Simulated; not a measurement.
The relaxed structure here is a generated cell of Si2Ni: the first start was made by placing the elements on the sites of a structure type, and the end was not matched to a known phase here, so it may be hypothetical. Known forms of Si2Ni include space group No. 225.

A relaxed structure of Si₂Ni. Space group P6/mmm (No. 191). These are r2SCAN (plane waves to 500 eV, PAW, scalar-relativistic) values and carry that method's errors.

```cif
data_NiSi2
_chemical_formula_sum 'Ni1 Si2'
_space_group_name_H-M_alt 'P 1'
_space_group_IT_number 1
_cell_length_a 4.22399
_cell_length_b 4.22399
_cell_length_c 2.47319
_cell_angle_alpha 90.000
_cell_angle_beta 90.000
_cell_angle_gamma 120.000
loop_
_space_group_symop_operation_xyz
  'x, y, z'
loop_
_atom_site_label
_atom_site_type_symbol
_atom_site_fract_x
_atom_site_fract_y
_atom_site_fract_z
_atom_site_occupancy
Ni1 Ni 0.00000 0.00000 0.00000 1
Si1 Si 0.33333 0.66667 0.50000 1
Si2 Si 0.66667 0.33333 0.50000 1
```

For Si2Ni, the volume per atom is 12.74 Å³ and the band gap is zero (metallic). The density of states at the Fermi level is about 0.65 states/eV/atom (0.05 eV Fermi–Dirac broadening, 13×13×19 k-mesh). The magnetic moment is zero (the starting moments vanished), the shortest distances comes out as Si–Si 2.44 Å; Ni–Ni 2.47 Å; Ni–Si 2.73 Å and the k-mesh comes out as 13×13×19.

Band energies at high-symmetry points (eV from the Fermi level; labels of this space group; no spin-orbit coupling), from −5 eV up to 1.5 eV:

| point | energies |
|---|---|
| Γ | -4.75 -3.36 -1.93 -1.93 -1.05 -1.05 -0.15 -0.15 |
| M | -2.66 -2.40 -1.11 -1.07 -0.66 |
| K | -2.99 -2.52 -2.52 -1.09 -1.09 |
| A | -3.37 -3.37 -2.21 -2.21 -0.53 -0.53 -0.52 -0.09 |
| L | -4.26 -1.72 -1.68 -1.04 -0.05 0.58 1.06 |
| H | -3.94 -2.19 -1.41 -1.41 -1.24 -1.24 |

No spin polarisation in the result: the starting moments vanished. A magnetic state may lie lower.

The run could not lose the symmetry of its start: the end is stationary, and may be a saddle point rather than a minimum.

All atoms sit on sites fixed by symmetry, so only the cell could relax.
